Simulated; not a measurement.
TiRh (L1₀ or tetragonal B2, P4/mmm) under volume change, plane-wave PAW PBE, shape and atoms relaxed at each volume.

| V (Å³/atom) | E − E(relaxed) (meV/atom) | P (GPa) |
|---|---|---|
| 13.634 | 85.2 | 22.04 |
| 14.084 | 35.7 | 13.47 |
| 14.533 | 8.5 | 6.19 |
| 14.983 | 0.0 | 0.01 |
| 15.432 | 7.5 | -5.24 |
| 15.882 | 28.7 | -9.69 |
| 16.331 | 61.3 | -13.46 |

Q: What does a third-order Birch–Murnaghan fit give for V₀, B₀ and B′?

A: V₀ = 14.98 Å³/atom, B₀ = 189 GPa, B′ = 4.4.

The workflow started from an entry of the Crystallography Open Database (COD). Its standing as an ambient phase is unchecked. The PBE relaxation kept the symmetry of its start; its stability against distortions is not shown here. The run is not spin-polarised.

Potentials: the later of the program's two PAW sets.
